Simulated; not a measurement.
Y (bcc (W type), Im-3m) under volume change, PBEsol in a plane-wave PAW code, scaled uniformly.

```
V (Å³/atom)  E − E(relaxed) (meV/atom)  P (GPa)
-----------  -------------------------  -------
28.529                            36.8     4.45
29.469                            15.7     2.78
30.410                             3.8     1.30
31.350                             0.0     0.00
32.291                             ___      ___
33.231                             ___      ___
34.172                            28.7    -3.07
```

Problem. What belongs in the gaps?

Solution. 
- 33.231, E − E(relaxed) (meV/atom): 13.3
- 33.231, P (GPa): -2.17
- 32.291, E − E(relaxed) (meV/atom): 3.4
- 32.291, P (GPa): -1.15

Problem. What does a third-order Birch–Murnaghan fit give for V₀, B₀ and B′?

Solution. V₀ = 31.35 Å³/atom, B₀ = 40.9 GPa, B′ = 3.1.

The start of the workflow was typed in or built on a structure type; neither database checked (COD, Materials Project) lists it. It is not the phase usual at ambient conditions (space group No. 194). The PBEsol relaxation kept the symmetry of its start. At this level the phase is dynamically unstable (imaginary phonons). The run is not spin-polarised. Scalar-relativistic: spin–orbit coupling is off unless named, which matters more the heavier the elements.

Potentials: the earlier of the program's two PAW sets. The files were generated under PBE; for other functionals the program regenerates the frozen cores, and for LDA and PBEsol the local potential too.
